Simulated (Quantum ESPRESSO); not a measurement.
Field gradients of BaClF from PBE PAW (JTH datasets; density from pw.x of a modified build of Quantum ESPRESSO, gradients reconstructed from it by a script). The input of pw.x:

```
&CONTROL
  calculation = 'scf'
  prefix = 'x'
  pseudo_dir = './pseudo'
  outdir = './out'
  tprnfor = .true.
/
&SYSTEM
  ibrav = 0
  nat = 6
  ntyp = 3
  ecutwfc = 50
  ecutrho = 200
  occupations = 'fixed'
  nbnd = 28
/
&ELECTRONS
  conv_thr = 1e-11
/
ATOMIC_SPECIES
Ba 137.327 Ba.GGA_PBE-JTH.UPF
Cl 35.450 Cl.GGA_PBE-JTH.UPF
F 18.998 F.GGA_PBE-JTH.UPF
CELL_PARAMETERS angstrom
    4.418310000000     0.000000000000     0.000000000000
    0.000000000000     4.418310000000     0.000000000000
    0.000000000000     0.000000000000     7.280970000000
ATOMIC_POSITIONS crystal
Ba     0.000000000000     0.500000000000     0.789506226506
Ba     0.500000000000     0.000000000000     0.210493773494
Cl     0.500000000000     0.000000000000     0.648640000000
Cl     0.000000000000     0.500000000000     0.351360000000
F      0.000000000000     0.000000000000     0.000000000000
F      0.500000000000     0.500000000000     0.000000000000
K_POINTS automatic
5 5 3 0 0 0
```
The cell was made here from a computed Materials Project entry: Ba1 and its equivalents moved by 0.04 Å along (0.00, 0.00, -1.00), space group kept. The parent is BaClF in P4/nmm; whether this form has been observed was not checked. Stability against distortions was not tested.

Vzz is the sum of three terms, each taken along its main axis: the smooth valence density, the ions (nucleus and frozen core) with the augmentation charges of all other spheres, and the all-electron minus smooth density in the atom's own sphere. The split hangs on the datasets.  Cores are frozen. Against all-electron runs on small test molecules, this scheme's |Vzz| missed by −3 to −9 % on Cl, −6 to +4 % (−29 % in KF) on F. Ba had no test against all-electron runs. Spin–orbit coupling is left out, a limit on Ba.

```json
[
 {"site": "Ba (atoms 1, 2)", "smooth valence density": "0.023", "ions and other spheres": "-0.025", "own sphere": "?", "Vzz (a.u.)": "?"},
 {"site": "Cl (atoms 3, 4)", "smooth valence density": "-0.067", "ions and other spheres": "0.056", "own sphere": "?", "Vzz (a.u.)": "?"},
 {"site": "F (atoms 5, 6)", "smooth valence density": "0.100", "ions and other spheres": "-0.093", "own sphere": "?", "Vzz (a.u.)": "?"}
]
```

Task: Some entries are withheld; supply them.

Result: 
- Ba (atoms 1, 2), own sphere: -0.082
- Ba (atoms 1, 2), Vzz (a.u.): -0.083
- Cl (atoms 3, 4), own sphere: -0.148
- Cl (atoms 3, 4), Vzz (a.u.): -0.159
- F (atoms 5, 6), own sphere: 0.039
- F (atoms 5, 6), Vzz (a.u.): 0.047
